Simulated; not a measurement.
SnC:
```
CELL_PARAMETERS angstrom
      3.55331     0.00000     0.00000
     -1.77666     3.07726     0.00000
      0.00000     0.00000     5.81787
ATOMIC_POSITIONS crystal
  Sn 0.33333 0.66667 0.00025
  C  0.66667 0.33333 0.12475
  Sn 0.66667 0.33333 0.50025
  C  0.33333 0.66667 0.62475
```

Relaxed with PBEsol. Special points in fractions of this cell's reciprocal vectors: Γ (0.000, 0.000, 0.000); M (0.500, 0.000, 0.000); K (0.333, 0.333, 0.000); A (0.000, 0.000, 0.500); L (0.500, 0.000, 0.500); H (0.333, 0.333, 0.500).

**Question.** List the band energies nearest the valence-band maximum at these points for the unnamed program at the PBEsol level (PAW).

**Answer.** In eV from the valence-band maximum; about four levels below and three above (degenerate sets whole), none deeper than 8.9 eV; points with the same levels are listed once.

```json
[
 {"k": "Γ", "below": "-1.29 -1.29 -0.11 0.00 0.00", "above": "0.96 1.77 5.65 5.65"},
 {"k": "M", "below": "-4.80 -3.12 -2.75 -1.26", "above": "2.15 3.27 3.79"},
 {"k": "K", "below": "-5.60 -3.49 -3.49 -3.18", "above": "2.47 5.31 5.31"},
 {"k": "A", "below": "-0.69 -0.69 -0.69 -0.69", "above": "2.35 2.35 5.59 5.59"},
 {"k": "L", "below": "-2.31 -2.31 -2.29 -2.29", "above": "1.99 1.99 4.34 4.34"},
 {"k": "H", "below": "-4.63 -4.63 -1.83 -1.83", "above": "3.39 3.39 4.97 4.97"}
]
```

Space group P6_3mc (wurtzite). The start of the workflow was typed in or built on a structure type; neither database checked (COD, Materials Project) lists it. Its standing as an ambient phase is unchecked. The cell was relaxed with PBEsol under the symmetry of its start; of distortions, only those at the zone centre were tested. Its formation energy is positive at this level, so the cell may be metastable or incomplete. Scalar-relativistic: spin–orbit coupling is off unless named, which matters more the heavier the elements.

Potentials: the earlier of the program's two PAW sets. The files were generated under PBE; for other functionals the program regenerates the frozen cores, and for LDA and PBEsol the local potential too.
